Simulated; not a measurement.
Input:

Input:
```yaml
crystal:
  lattice:
    - [7.8154136057, 0.0, 0.0]
    - [0.0, 10.5942141198, 0.0]
    - [-1.9420362366, 0.0, 8.6102177703]
  atoms:
    - { symbol: H, position: [0.9863834985, 0.7580162497, 0.1770990356] }
    - { symbol: H, position: [0.0136165015, 0.2580162497, 0.8229009644] }
    - { symbol: H, position: [0.4427874096, 0.2570475541, 0.1774821063] }
    - { symbol: H, position: [0.5572125904, 0.7570475541, 0.8225178937] }
    - { symbol: H, position: [0.9988215306, 0.8259224681, 0.1543051417] }
    - { symbol: H, position: [0.0011784694, 0.3259224681, 0.8456948583] }
    - { symbol: H, position: [0.443125958, 0.3044992951, 0.11310848] }
    - { symbol: H, position: [0.556874042, 0.8044992951, 0.88689152] }
    - { symbol: H, position: [0.4621333179, 0.9979484154, 0.092361447] }
    - { symbol: H, position: [0.5378666821, 0.4979484154, 0.907638553] }
    - { symbol: H, position: [0.0305731104, 0.4894193876, 0.1596581955] }
    - { symbol: H, position: [0.9694268896, 0.9894193876, 0.8403418045] }
    - { symbol: H, position: [0.4851010524, 0.9444292986, 0.1504433524] }
    - { symbol: H, position: [0.5148989476, 0.4444292986, 0.8495566476] }
    - { symbol: H, position: [0.944868132, 0.4712579607, 0.1808974146] }
    - { symbol: H, position: [0.055131868, 0.9712579607, 0.8191025854] }
    - { symbol: H, position: [0.100929513, 0.1256834877, 0.1837936126] }
    - { symbol: H, position: [0.899070487, 0.6256834877, 0.8162063874] }
    - { symbol: H, position: [0.3364491999, 0.6606145748, 0.1597042775] }
    - { symbol: H, position: [0.6635508001, 0.1606145748, 0.8402957225] }
    - { symbol: H, position: [0.0607290609, 0.0921185122, 0.2435334748] }
    - { symbol: H, position: [0.9392709391, 0.5921185122, 0.7564665252] }
    - { symbol: H, position: [0.4028409754, 0.6150074101, 0.2059627593] }
    - { symbol: H, position: [0.5971590246, 0.1150074101, 0.7940372407] }
    - { symbol: H, position: [0.3301339737, 0.9449591283, 0.6278681359] }
    - { symbol: H, position: [0.6698660263, 0.4449591283, 0.3721318641] }
    - { symbol: H, position: [0.1493788712, 0.4931303994, 0.5357110335] }
    - { symbol: H, position: [0.8506211287, 0.9931303994, 0.4642889665] }
    - { symbol: H, position: [0.280282795, 0.9993115002, 0.5823173256] }
    - { symbol: H, position: [0.719717205, 0.4993115002, 0.4176826744] }
    - { symbol: H, position: [0.2025093898, 0.5367343579, 0.5965150823] }
    - { symbol: H, position: [0.7974906102, 0.0367343579, 0.4034849177] }
kpoints:
  mp_grid: { grid: [4, 3, 4] }
  band_path:
    path:
      - [[0.0, 0.0, 0.0], [0.0, 0.5, 0.0], [0.0, 0.5, 0.5], [0.0, 0.0, 0.5], [0.0, 0.0, 0.0], [-0.5, 0.0, 0.5], [-0.5, 0.5, 0.5], [0.0, 0.5, 0.0], [-0.5, 0.5, 0.0], [-0.5, 0.0, 0.0], [0.0, 0.0, 0.0]]  # Γ-Z-D-B-Γ-A-E-Z-C_2-Y_2-Γ
      - [VBM, CBM]
    npoints: 6
basis: { xc_grid: 2 }
hamiltonian:
  xc: pbesol
  pseudopotentials: { kind: paw }
scf:
  n_extra_bands: 40
  convergence: { dr2_threshold: 0.0000000001 }
  occupations: { method: fixed }
checkpoint: { write: static.run }
output:
  forces: true
  stress: true
  eigenvalues: true
  cutoff_correction: 700 eV
  dos:
    e_range: [-15.0, 12.0]
    de: 0.05
    nscf_kmesh: { grid: [6, 4, 5] }
    projected: { site_lists: { cell: [H] } }
```

Output (shortened):

```
Pseudopotential: H, paw, valence charge 1
Functional definition: PBEsol
Crystal: 32 atoms, lattice volume = 712.910 Å³
Basis set: ecut = 420 eV, 13897 PW (Γ), exchange–correlation on 108×144×120 points (8 copies of the dense FFT grid, shifted against one another)
Bands: 56, of which v1, the nominal top of the filled ones, is band 16 counted from 1 (15 counted from 0)
Symmetry: 2 space group operations
Space group: P21 (ITA 4), of the structure as read, at distance tolerance 8.9e-5 Å
k-points: 20 of 48 (time reversal used)
SCF iter   1: F=—  HF=-499.682820 eV  |F-HF|=—  |Δ(HF+E_count)|=         —  Δρ=2.65e-3  dr2=3.27e-2  ethr=1.77e-3  ⟨swp⟩=5.9  Hψ=4085  notcnv=0  defer=732
preconditioner: auto → Resta (q_TF=auto, 1.626 Å⁻¹)
SCF iter   2: F=—  HF=-499.679095 eV  |F-HF|=—  |Δ(HF+E_count)|=   3.72e-3  Δρ=1.09e-3  dr2=5.35e-3  ethr=1.02e-4  ⟨swp⟩=2.1  Hψ=1359  notcnv=0  defer=758
SCF iter   3: F=—  HF=-499.679712 eV  |F-HF|=—  |Δ(HF+E_count)|=   6.17e-4  Δρ=8.14e-5  dr2=3.47e-5  ethr=1.67e-5  ⟨swp⟩=2.0  Hψ=783  notcnv=0  defer=760
SCF iter   4: F=—  HF=-499.679756 eV  |F-HF|=—  |Δ(HF+E_count)|=   4.32e-5  Δρ=2.14e-5  dr2=1.98e-6  ethr=1.08e-7  ⟨swp⟩=2.0  Hψ=764  notcnv=0  defer=760
SCF iter   5: F=—  HF=-499.679793 eV  |F-HF|=—  |Δ(HF+E_count)|=   3.75e-5  Δρ=7.99e-6  dr2=2.92e-7  ethr=6.20e-9  ⟨swp⟩=3.0  Hψ=878  notcnv=0  defer=709
SCF iter   6: F=—  HF=-499.679793 eV  |F-HF|=—  |Δ(HF+E_count)|=   7.54e-8  Δρ=2.63e-7  dr2=3.90e-10  ethr=9.13e-10  ⟨swp⟩=3.0  Hψ=743  notcnv=0  defer=709
SCF iter   7: F=-499.679793 eV  HF=-499.679793 eV  |F-HF|=1.33e-11  |Δ(HF+E_count)|=  9.30e-10  Δρ=7.40e-8  dr2=3.00e-11  ethr=1.00e-12  ⟨swp⟩=19.2  Hψ=10911  notcnv=0
SCF 1 converged in 7 iterations: F = -499.679793 eV  dr2 = 3.00e-11
NSCF: frozen V_eff on 80 k-points
NSCF: frozen V_eff on 80 k-points
NSCF: frozen V_eff on 80 k-points
NSCF: frozen V_eff on 77 k-points
NSCF: frozen V_eff on 7 k-points
NSCF: frozen V_eff on 20 k-points
NSCF: frozen V_eff on 5 k-points
NSCF: frozen V_eff on 68 k-points
NSCF: frozen V_eff on 48 k-points
SCF converged after 7 iterations
Free energy (F): -499.679793 eV
Harris-Foulkes:  -499.679793 eV  (|F-HF|=1.33e-11)
Internal energy: -499.679793 eV  (E = F + TS)
E sigma→0 (E₀):  -499.679793 eV
Estimated correction to a cutoff of 700 eV: -0.063989 eV
Fermi energy:    -8.994392 eV
--- Per-component energies (eV) ---
  E_band       = -298.822658
  E_kinetic    = 420.281275
  E_local      = -879.496950  (includes V_loc(G=0)·N_el)
  E_nonlocal   = 52.161460
  E_hartree    = 240.187661
  E_xc         = -270.993960
  E_vxc        = -350.984674  (∫ρ·V_xc dr)
  E_paw        = -16.730044  (= ΣΔE_a)
  E_vpaw       = -21.119979  (= ΣTr[D̂ρ^β])
  E_aug_tail   = -0.039098  (compensation charges beyond the density's cutoff)
  E_ewald      = -45.050138
  E_smearing   =  0.000000  (= −TS)
  E_closure    = 0.000000  (closes the sum)
  Σ components = -499.679793   (vs F -499.679793, Δ=0.00e0)
  [band-id]    e_kinetic+e_local+e_nonlocal+2·e_hartree+e_vxc+e_vpaw+e_augmentation_tail = -298.822643   (vs E_band -298.822658, Δ=1.47e-5)
--- Forces (eV/Å), atoms counted from 1 ---
  atom   1  H      0.00003672    -0.00014134    -0.00049348
  atom   2  H     -0.00003672    -0.00014134     0.00049348
  atom   3  H     -0.00194454     0.00095633     0.00101887
  atom   4  H      0.00194454     0.00095633    -0.00101887
  atom   5  H      0.00083464     0.00081707    -0.00218067
  atom   6  H     -0.00083464     0.00081707     0.00218067
  atom   7  H      0.00020391    -0.00066627    -0.00041348
  atom   8  H     -0.00020391    -0.00066627     0.00041348
  atom   9  H      0.00293609     0.00166931    -0.00030033
  atom  10  H     -0.00293609     0.00166931     0.00030033
  atom  11  H      0.00202498     0.00031663     0.00144881
  atom  12  H     -0.00202498     0.00031663    -0.00144881
  atom  13  H     -0.00145366    -0.00263750     0.00032032
  atom  14  H      0.00145366    -0.00263750    -0.00032032
  atom  15  H     -0.00075787    -0.00055827     0.00027215
  atom  16  H      0.00075787    -0.00055827    -0.00027215
  atom  17  H      0.00010246     0.00093110    -0.00117473
  atom  18  H     -0.00010246     0.00093110     0.00117473
  atom  19  H     -0.00084294    -0.00009963    -0.00085678
  atom  20  H      0.00084294    -0.00009963     0.00085678
  atom  21  H     -0.00048302     0.00000634     0.00032125
  atom  22  H      0.00048302     0.00000634    -0.00032125
  atom  23  H      0.00104915     0.00033972     0.00016992
  atom  24  H     -0.00104915     0.00033972    -0.00016992
  atom  25  H     -0.00010619    -0.00003025     0.00045484
  atom  26  H      0.00010619    -0.00003025    -0.00045484
  atom  27  H     -0.00066221     0.00168570    -0.00441703
  atom  28  H      0.00066221     0.00168570     0.00441703
  atom  29  H     -0.00034601    -0.00018064    -0.00018020
  atom  30  H      0.00034601    -0.00018064     0.00018020
  atom  31  H      0.00090518    -0.00241320     0.00300422
  atom  32  H     -0.00090518    -0.00241320    -0.00300422
  max |Σ_I F_I| component: 9.81e-6 eV/Å
--- Stress (GPa, compression-positive) ---
       -0.022649       0.000000      -0.003313
        0.000000      -0.022708       0.000000
       -0.003313       0.000000      -0.024910
  P = ⅓ Tr σ = -0.0234 GPa (-0.234 kbar)
--- Band table (eV; the first three rows and the last of 20) ---
  k-point 0: bands = ["-9.9613", "-9.7009", "-9.5521", "-9.5257", "-9.4684", "-9.4010", "-9.3417", "-9.3090", "-9.2358", "-9.2302", "-9.1899", "-9.1504", "-9.1414", "-9.1306", "-9.0470", "-9.0221", "0.4070", "0.4868", "0.5215", "0.8026", "1.0035", "1.0644", …
  k-point 1: bands = ["-9.9311", "-9.6891", "-9.6151", "-9.5117", "-9.4726", "-9.4541", "-9.3203", "-9.2840", "-9.2546", "-9.2261", "-9.2031", "-9.1500", "-9.1269", "-9.1050", "-9.0527", "-9.0111", "0.3553", "0.4674", "0.6257", "0.8782", "0.9954", "1.0333", …
  k-point 2: bands = ["-9.8851", "-9.7312", "-9.5912", "-9.5340", "-9.5143", "-9.4703", "-9.2903", "-9.2684", "-9.2669", "-9.2436", "-9.2080", "-9.1349", "-9.1101", "-9.0954", "-9.0673", "-8.9957", "0.3076", "0.4590", "0.7817", "0.9169", "0.9771", "1.0738", …
  k-point 19: bands = ["-9.7373", "-9.6810", "-9.6296", "-9.5878", "-9.5319", "-9.5023", "-9.4501", "-9.4160", "-9.2276", "-9.2203", "-9.1171", "-9.1118", "-9.0717", "-9.0666", "-9.0402", "-9.0245", "0.5097", "0.5110", "0.6741", "0.8053", "0.9631", "0.9689", …
```

Cost: very roughly 18 core-minutes on shared cores.

Space group P2_1. The workflow started from a Materials Project entry (that database holds measured and hypothetical structures alike); the Crystallography Open Database copy checked does not list it. It is not the usual solid phase (space group No. 194). The cell was relaxed with PBEsol under the symmetry of its start; its stability against distortions is not shown here. The substance is a gas or liquid at ambient conditions. A crystal of weakly bound units computed without a dispersion correction: the cell and the soft elastic constants depend strongly on that.

Potentials: the later of the program's two PAW sets.

The program is a plane-wave DFT code.
